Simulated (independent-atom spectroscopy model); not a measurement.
# Simulated characterisation of Ba₂H₃I

Density 4.644 g/cm³ (from a DFT-relaxed cell); formula mass 405 g/mol; mass fractions Ba 67.9 %, H 0.7 %, I 31.4 %.

**Photoelectron survey.** Peak areas are calculated for a homogeneous solid (computed cross sections, dipole angular factors, TPP-2M paths, tabulated binding energies of the elements, no chemical shifts). The TPP-2M gap parameter is set to 0, which shortens the paths if the solid is an insulator. Listed are full shells bound by more than 14 eV, with kinetic energy above 150 eV and area above 1 % of the strongest (a doublet is listed only if both partners pass the cuts on binding and kinetic energy, and then whole if its stronger partner passes 1 %); Auger lines and the 2s levels of N, O and F are left out, and shallow levels are bands in real solids.

Conditions: photon energy 1486.7 eV, 54.7° between source and analyser.

Peaks as binding energy (eV) (assignment, relative intensity): 14.8 (Ba 5p3/2, 2.8), 17.0 (Ba 5p1/2, 1.4), 30.3 (Ba 5s, 1.4), 48.9 (I 4d5/2, 8.2), 50.6 (I 4d3/2, 5.7), 89.9 (Ba 4d5/2, 22.9), 92.6 (Ba 4d3/2, 15.9), 123.0 (I 4p, 10.9), 178.6 (Ba 4p3/2, 17.2), 186.0 (I 4s, 3.0), 192.0 (Ba 4p1/2, 8.3), 253.5 (Ba 4s, 6.8), 619.3 (I 3d5/2, 44.8), 630.8 (I 3d3/2, 30.7), 780.5 (Ba 3d5/2, 100.0), 795.7 (Ba 3d3/2, 68.0), 875.0 (I 3p3/2, 19.1), 931.0 (I 3p1/2, 8.5), 1063.0 (Ba 3p3/2, 32.6), 1072.0 (I 3s, 4.9), 1137.0 (Ba 3p1/2, 13.1), 1293.0 (Ba 3s, 6.4).

**X-ray optical constants.** With n = 1 − δ + iβ, δ and β are computed by summing Henke factors over the formula unit; they are rough near edges. The attenuation length counts photoabsorption alone, and no critical angle is given where β exceeds 0.3 δ.

```csv
hν (eV),δ,β,attenuation length (μm),critical angle (°)
213,7.128e-03,9.511e-04,0.487,6.84
497,1.259e-03,4.453e-04,0.446,–
1740,2.313e-04,8.175e-05,0.694,–
2293.2,1.381e-04,3.287e-05,1.31,0.952
2984.3,8.173e-05,1.341e-05,2.47,0.733
6930.3,1.601e-05,3.138e-06,4.54,0.324
12398.4,5.221e-06,3.747e-07,21.2,0.185
14500,3.808e-06,2.085e-07,32.6,0.158
22162.9,1.611e-06,4.208e-08,106,0.103
25300,1.230e-06,2.551e-08,153,0.0899
```

The total electron density is 1.16 per Å³.

**Electron-excited X-ray lines.** Calculated thin-foil intensities (RBEB ionisation, xraylib yields and rates) for an ideal detector. Only a fixed set of main lines is modelled (Kα, Kβ; from Sc Lℓ, Lη, Lα, Lβ1-4,6,15, Lγ1-3; from Gd Mα and Mβ, which are rough), and Siegbahn partners within 80 eV are merged at their weighted mean. Lines under 0.5 % are left out.

Conditions: 200 keV beam, spectrum up to 10 keV.

```tsv
energy (keV)	assignment	relative intensity
3.485	I Lℓ	1.9
3.780	I Lη	0.63
3.936	I Lα1,2	49.6
3.954	Ba Lℓ	3.9
4.221	I Lβ1	22.3
4.292	I Lβ3,4	9.2
4.331	Ba Lη	1.2
4.465	Ba Lα1,2	100.0
4.508	I Lβ2,15	6.9
4.803	I Lγ1	3.2
4.827	Ba Lβ1	44.6
4.897	Ba Lβ3,4	17.6
4.994	Ba Lβ6	0.87
5.065	I Lγ2,3	2.0
5.157	Ba Lβ2,15	15.8
5.531	Ba Lγ1	7.2
5.804	Ba Lγ2,3	4.0
```
